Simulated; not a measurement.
SrMoO$_{4}$ in space group I4_1/a (No. 88; Sr on 4a, Mo on 4b, O on 16f), PBEsol (plane waves, PAW). The conduction-band minimum lies at Γ, with 1 equivalent valley. Second derivatives d²E/dk² of the lowest band at one valley (eV·Å²), along Cartesian directions:

```
direction  d²E/dk²
---------  -------
[100]        4.309
[010]        4.309
[001]        1.151
[110]        4.308
[101]        2.731
[011]        2.731
```

Question: Find the principal effective masses, the density-of-states mass and the conductivity mass.

Answer: Off-diagonal terms follow from H_xy = H[110] − (H_xx + H_yy)/2, and m*/mₑ = 7.620 eV·Å² over each eigenvalue: 1.8, 1.8, 6.6. One valley's DOS mass (m₁m₂m₃)^(1/3) = 2.7, conductivity mass 3/(Σ 1/mᵢ) = 2.3 mₑ.

Question: What effective density of states Nc follows at 300 K for parabolic valleys?

Answer: Nc = 2.509e19 × 1 × (2.7)^(3/2) ≈ 1.1e20 cm⁻³.

Question: With the computed static dielectric constant 10.0 (mean of the diagonal), estimate a hydrogenic donor's binding energy and radius.

Answer: E = 13.606 eV × 2.3/10.0² ≈ 310 meV; a = 0.529 Å × ε/m* ≈ 2.3 Å. Semilocal masses tend to be too small when the gap is underestimated.

The first step of the workflow began from a Materials Project structure, measured or hypothetical; the Crystallography Open Database files this formula in space group No. 88, but the cells were not matched. Whether it is the stable phase at ambient conditions was not checked. Symmetry was held in the PBEsol relaxation; whether a distortion lowers the energy is not shown. No spin polarisation was allowed. No Hubbard U is applied. Scalar-relativistic: spin–orbit coupling is off unless named, which matters more the heavier the elements.

Potentials: the later of the program's two PAW sets.
